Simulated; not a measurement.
The relaxed structure here is a generated cell of ZnSnN2: the first start was made by a random draw of sites in a space group, and the end was not matched to a known phase here, so it may be hypothetical.

A relaxed structure of ZnSnN2. Space group P-6m2 (No. 187). All values below come from PBE (plane waves to 420 eV, PAW, scalar-relativistic).

```cif
data_N2SnZn
_chemical_formula_sum 'N2 Sn1 Zn1'
_space_group_name_H-M_alt 'P 1'
_space_group_IT_number 1
_cell_length_a 3.67295
_cell_length_b 3.67295
_cell_length_c 4.53923
_cell_angle_alpha 90.000
_cell_angle_beta 90.000
_cell_angle_gamma 120.000
loop_
_space_group_symop_operation_xyz
  'x, y, z'
loop_
_atom_site_label
_atom_site_type_symbol
_atom_site_fract_x
_atom_site_fract_y
_atom_site_fract_z
_atom_site_occupancy
N1 N 0.00000 0.00000 0.50000 1
N2 N 0.33333 0.66667 0.00000 1
Sn1 Sn 0.33333 0.66667 0.50000 1
Zn1 Zn 0.00000 0.00000 0.00000 1
```

```yaml
volume_per_atom: 13.26 Å³
density: 6.64 g/cm³
band_gap: no gap (metallic)
Density of states at the Fermi level: about 0.12 states/eV/atom (0.05 eV Fermi–Dirac broadening, 15×15×10 k-mesh)
shortest_distances: N–Sn 2.12 Å; N–Zn 2.12 Å; N–N 3.11 Å; Sn–Zn 3.11 Å
k-mesh: 15×15×10
```

Band energies at high-symmetry points (eV from the Fermi level; labels of this space group; no spin-orbit coupling), from −5 eV up to 5.0 eV:

| point | energies |
|---|---|
| Γ | -3.24 -3.24 -1.68 -1.11 -0.20 -0.20 2.07 |
| M | -4.72 -4.04 -3.56 -2.54 -1.16 1.24 4.53 |
| K | -3.29 -3.28 -3.24 -2.21 3.32 |
| A | -4.83 -2.84 -2.84 -2.76 -0.27 -0.27 2.14 4.27 |
| L | -3.98 -1.83 -1.65 -0.44 2.74 4.34 |
| H | -4.81 -3.19 -0.90 0.19 4.93 |

No spin polarisation in the result.

It was reached from a disturbed copy of a P4mm (No. 99) cell, against which it lies -0.40 eV/atom.
